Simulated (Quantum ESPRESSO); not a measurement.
Field gradients of CsReO₄ from PBE PAW (JTH datasets; density from pw.x of a modified build of Quantum ESPRESSO, gradients reconstructed from it by a script). The input of pw.x:

```
&CONTROL
  calculation = 'scf'
  prefix = 'x'
  pseudo_dir = './pseudo'
  outdir = './out'
  tprnfor = .true.
/
&SYSTEM
  ibrav = 0
  nat = 12
  ntyp = 3
  ecutwfc = 45
  ecutrho = 180
  occupations = 'fixed'
  nbnd = 52
/
&ELECTRONS
  conv_thr = 1e-11
/
ATOMIC_SPECIES
Cs 132.905 Cs.GGA_PBE-JTH.UPF
Re 186.207 Re.GGA_PBE-JTH.UPF
O 15.999 O.GGA_PBE-JTH.UPF
CELL_PARAMETERS angstrom
   -2.952075000000     2.952075000000     7.374505000000
    2.952075000000    -2.952075000000     7.374505000000
    2.952075000000     2.952075000000    -7.374505000000
ATOMIC_POSITIONS crystal
Cs     0.750000000000     0.250000000000     0.500000000000
Cs    -0.000000000000     0.000000000000     0.000000000000
Re     0.500000000000     0.500000000000     0.000000000000
Re     0.250000000000     0.750000000000     0.500000000000
O      0.075380000000     0.817560000000     0.257820000000
O      0.567560000000     0.809740000000     0.242180000000
O      0.559740000000     0.817560000000     0.742180000000
O      0.567560000000     0.325380000000     0.757820000000
O      0.674620000000     0.432440000000     0.242180000000
O      0.182440000000     0.924620000000     0.742180000000
O      0.190260000000     0.432440000000     0.757820000000
O      0.182440000000     0.440260000000     0.257820000000
K_POINTS automatic
6 6 6 0 0 0
```
Geometry: a computed entry of the Materials Project; it was not checked against measured cells. It is CsReO4 in I4₁/amd; whether this form has been observed was not checked. Stability against distortions was not tested. The run has no spin polarisation.

Vzz is the sum of three terms, each taken along its main axis: the smooth valence density, the ions (nucleus and frozen core) with the augmentation charges of all other spheres, and the all-electron minus smooth density in the atom's own sphere. The split hangs on the datasets.  Cores are frozen. Against all-electron runs on small test molecules, this scheme's |Vzz| missed by −2 to +6 % on O. Cs, Re had no test against all-electron runs. Spin–orbit coupling is left out, a limit on Cs, Re.

| site | smooth valence density | ions and other spheres | own sphere | Vzz (a.u.) |
|---|---|---|---|---|
| Cs (atoms 1, 2) | 0.001 | -0.003 | ? | ? |
| Re (atoms 3, 4) | 0.002 | -0.001 | ? | ? |
| O (atoms 5, 6, 7, 8, 9, 10, …) | -0.717 | 0.813 | ? | ? |

Fill in the missing entries.


- Cs (atoms 1, 2), own sphere: -0.841
- Cs (atoms 1, 2), Vzz (a.u.): -0.844
- Re (atoms 3, 4), own sphere: 0.171
- Re (atoms 3, 4), Vzz (a.u.): 0.172
- O (atoms 5, 6, 7, 8, 9, 10, …), own sphere: 0.144
- O (atoms 5, 6, 7, 8, 9, 10, …), Vzz (a.u.): 0.240
